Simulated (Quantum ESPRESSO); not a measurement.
Quadrupole interaction in AlGaN₂ (changed cell)

```yaml
crystal:
  lattice:
    - [3.10947, 0.00000, 0.00000]
    - [0.00000, 3.10947, 0.00000]
    - [0.00000, 0.00000, 4.51232]
  atoms:
    - { symbol: Al, position: [0.50000, 0.50000, 0.50000] }
    - { symbol: Ga, position: [0.00000, 0.00000, 0.00000] }
    - { symbol: N, position: [0.50000, 0.00000, 0.73900] }
    - { symbol: N, position: [0.00000, 0.50000, 0.26100] }
```
The cell was made here from a computed Materials Project entry: strained by +2 % along the unique axis and by -1 % across it, atoms relaxed (PBE without dispersion, pw.x of a modified build of Quantum ESPRESSO, symmetry kept). The parent is AlGaN2 in P-4m2; whether this form has been observed was not checked. Stability against distortions was not tested.

Convention: |Vzz| is the largest principal value, η_Q = (Vxx − Vyy)/Vzz, |C_Q| = |eQVzz/h|. Cores are frozen. Against all-electron runs on small test molecules, this scheme's |Vzz| missed by −8 % on Ga, under 1 % on N.

Quadrupole moments taken as inputs (sizes, barn, from the tables of PySCF and pymatgen): ²⁷Al 0.1466, ⁶⁹Ga 0.171, ¹⁴N 0.0204.

**Question.** What do the calculations give at each independent site (field gradients by PBE PAW (JTH datasets; density from pw.x of Quantum ESPRESSO, gradients reconstructed from it by a script), 25 Ha, k-mesh 7×7×5 through Γ)?

**Answer.** 
| site | site symmetry | Vzz (10²¹ V/m²) | η_Q | ∣C_Q∣ (MHz) |
|---|---|---|---|---|
| Al (atom 1) | -4m2 | under 0.2 | – | under 0.69 (²⁷Al) |
| Ga (atom 2) | -4m2 | -1.64 | 0.00 | 6.80 (⁶⁹Ga) |
| N (atoms 3, 4) | 2mm | -2.03 | 0.49 | 1.00 (¹⁴N) |
